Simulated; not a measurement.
A generated cell, not matched to a known phase here, of TiCo3: I4/mmm (No. 139), tI8; a = 3.547 Å, b = 3.547 Å, c = 7.191 Å, α = 90.00°, β = 90.00°, γ = 90.00°; Co 2b (0.000, 0.000, 0.500); Co 4d (0.000, 0.500, 0.250); Ti 2a (0.000, 0.000, 0.000). Level of theory: PBEsol (plane waves to 420 eV, PAW, scalar-relativistic). Element references, the lowest calculated here: Co (P6₃/mmc, ferromagnetic), Ti (P6₃/mmc).

Total energies (eV/atom, σ → 0; comparable only within this code, potentials and settings):

```json
[
 {"phase": "TiCo3 (I4/mmm)", "E (eV/atom)": "-4438.434"},
 {"phase": "Co (P6₃/mmc)", "E (eV/atom)": "-5092.993"},
 {"phase": "Ti (P6₃/mmc)", "E (eV/atom)": "-2473.897"},
 {"phase": "TiCo (Pm-3m)", "E (eV/atom)": "-3783.855"}
]
```

Task: What is the formation energy of this I4/mmm form of TiCo3 from the elements?

Result: E_f = -4438.434 − [1 × (-2473.897) + 3 × (-5092.993)] / 4 = -0.22 eV/atom (-0.9 eV per formula unit).

A lower structure of this composition may exist.

Static energies, no anion corrections, no zero-point energy. Values are rounded to 0.01 eV/atom. Not shown to be the ambient phase of their composition (a lower form may be missing, and a cell relaxed within its start's symmetry can be a saddle point): TiCo3 (I4/mmm). Spin states reached: ferrimagnetic, ferromagnetic; spin orders were not searched systematically.
